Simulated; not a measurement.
Data:

Al2ZnTe4:
```yaml
crystal:
  lattice:
    - [-3.02139, 3.02139, 5.95217]
    - [3.02139, -3.02139, 5.95217]
    - [3.02139, 3.02139, -5.95217]
  atoms:
    - { symbol: Al, position: [0.25000, 0.75000, 0.50000] }
    - { symbol: Al, position: [0.50000, 0.50000, 0.00000] }
    - { symbol: Zn, position: [0.00000, 0.00000, 0.00000] }
    - { symbol: Te, position: [0.62705, 0.13113, 0.02175] }
    - { symbol: Te, position: [0.86887, 0.89062, 0.49592] }
    - { symbol: Te, position: [0.10938, 0.60530, 0.97825] }
    - { symbol: Te, position: [0.39470, 0.37295, 0.50408] }
```

This is the r²SCAN-relaxed structure.

All from plane-wave PAW r²SCAN, unless another level is named. Give the Bader charges.

Al +1.98, Zn +0.60, Te -1.14 e.

Space group I-4. The first step of the workflow began from a Materials Project structure, measured or hypothetical; the Crystallography Open Database files this formula in space group No. 82, but the cells were not matched. Whether it is the stable phase at ambient conditions was not checked. The r²SCAN relaxation kept the symmetry of its start; its stability against distortions is not shown here. Scalar-relativistic: spin–orbit coupling is off unless named, which matters more the heavier the elements.

Potentials: the later of the program's two PAW sets.
